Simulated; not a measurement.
Start of a relaxation, Cu put at a top Hf site (HfPt, Pm-3m (No. 221), (1 0 0) face):

```xyz
7
Lattice="3.3346 0.0000 0.0000 0.0000 3.3346 0.0000 0.0000 0.0000 27.3366" Properties=species:S:1:pos:R:3 pbc="T T T"
Pt    1.6673    1.6673    8.5000
Hf    0.0000    0.0000   10.1673
Pt    1.6673    1.6673   11.8346
Hf    0.0000    0.0000   13.4961
Pt    1.6673    1.6673   15.2710
Hf    0.0000    0.0000   16.6366
Cu    0.0000    0.0000   19.7166
```

All numbers below come from DFT PBE, scalar-relativistic, plane waves, PAW. Plane waves to 420 eV, a k mesh through Γ of 9×9×1 on the computed 7-atom cell and Gaussian smearing (0.10 eV); no spin polarisation. A dipole correction removes the field between periodic images along c.

Atoms 1, 2, 3 (counted from 1) are held. The cell is fixed. Force threshold 0.03 eV/Å.

```
step E − E_final (eV) largest force (eV/Å)
   1             0.451                 1.420
   2             0.109                 0.716
   3             0.028                 0.546
   4             0.005                 0.149
   5             0.002                 0.102
   6             0.000                 0.007
```

Problem. What is the final structure?

Solution.
```
CELL_PARAMETERS angstrom
3.33465 0.00000 0.00000
0.00000 3.33465 0.00000
0.00000 0.00000 27.33661
ATOMIC_POSITIONS crystal
Pt 0.50000 0.50000 0.31094
Hf 0.00000 0.00000 0.37193
Pt 0.50000 0.50000 0.43292
Hf 0.00000 0.00000 0.49176
Pt 0.50000 0.50000 0.55575
Hf 0.00000 0.00000 0.60980
Cu 0.00000 0.00000 0.70179
```

The end is the local minimum or symmetric point that this start leads to.

Spin–orbit coupling is left out, which can shift energies with elements as heavy as these.

Wall-clock times: PBE cell relaxation (2 atoms), 9.7 s on 2 threads of Arm Neoverse V1; PBE relaxation (2 runs, 6 to 7 atoms), 3.1 to 4.2 min each on one thread (processor not recorded). This isn't a like-for-like benchmark. Some hosts were shared with other jobs. The program was a development build.
